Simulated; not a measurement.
CsSnI3 in space group Pnma (No. 62; Cs on 4c, Sn on 4a, I on 4c, I on 8d) at seven volumes, plane-wave PAW PBEsol, shape and atoms relaxed at each. One row is withheld.

```tsv
V (Å³/atom)	P (GPa)	gap on the k-mesh (eV)
40.959	1.63	0.55
42.310	1.03	0.53
43.660	?	?
45.010	0.00	0.55
46.361	-0.45	0.59
47.711	-0.83	0.63
49.061	-1.17	0.69
```

Problem. Fit the shown pressures and predict the withheld one.

Solution. P = (3/2)B₀(x^(7/2) − x^(5/2))[1 + (3/4)(B′ − 4)(x − 1)] with x = (V₀/V)^(2/3). Least squares on the six rows gives V₀ = 44.994 Å³/atom, B₀ = 15.3 GPa, B′ = 2.75. At V = 43.660, x = 1.0203 and P = 0.48 GPa. The run itself gave 0.50 GPa.

Problem. Do the same for the gap.

Solution. A parabola in y = ln(V/V₀) gives E_g = 0.55 + (0.9)y + (9)y² eV; at y = -0.0301 that is 0.53 eV. The run gave 0.54 eV.

The PBEsol relaxation kept the symmetry of its start. Spin–orbit coupling is left out wherever it is not named.

Potentials: the later of the program's two PAW sets.
